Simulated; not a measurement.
How far is this GePt₃ from the hull?

All numbers below come from an electronic-structure code, DFT PBE, scalar-relativistic, plane waves, PAW. Settings: cutoff 420 eV, Γ-centred meshes spaced at most about 0.3 Å⁻¹, and about 0.25 Å⁻¹ or finer for metals (2π included), Gaussian smearing. No spin polarisation.

The zero of energy is the elements' standard structures at the same level; no fitted shifts are applied.

These are static total energies at zero pressure. These runs have no spin–orbit coupling, which can matter for Pt.

The competitors are the elements and 6 reference phases of this chemical system (from databases or known types: Ge2Pt, Ge2Pt3, Ge3Pt2, GePt, GePt2, GePt3), relaxed at the same level; other known phases may be missing.

The candidate was reached from: random cell.

```
CELL_PARAMETERS angstrom
-2.61481 2.61481 2.61481
2.61481 -2.61481 2.61481
2.61481 2.61481 -2.61481
ATOMIC_POSITIONS crystal
Ge 0.00000 0.00000 0.00000
Pt 0.00000 0.50000 0.50000
Pt 0.50000 0.00000 0.50000
Pt 0.50000 0.50000 0.00000
```

Q: Is it stable, and against what?

A: Not the lowest form: another structure of the same formula lies lower. Its formation energy is 0.087 eV/atom. The lowest competing phase at this composition is this:

```
phase    space group             source  share of atoms  ΔE_f (eV/atom)
GePt3  C2/m (No. 12)  Materials Project          1.0000          -0.317
```

The candidate lies 0.40 eV/atom above this phase. The candidate matches no cell in the subsets of the Crystallography Open Database and the Materials Project at hand. A phase this far over the hull is unlikely to be made.
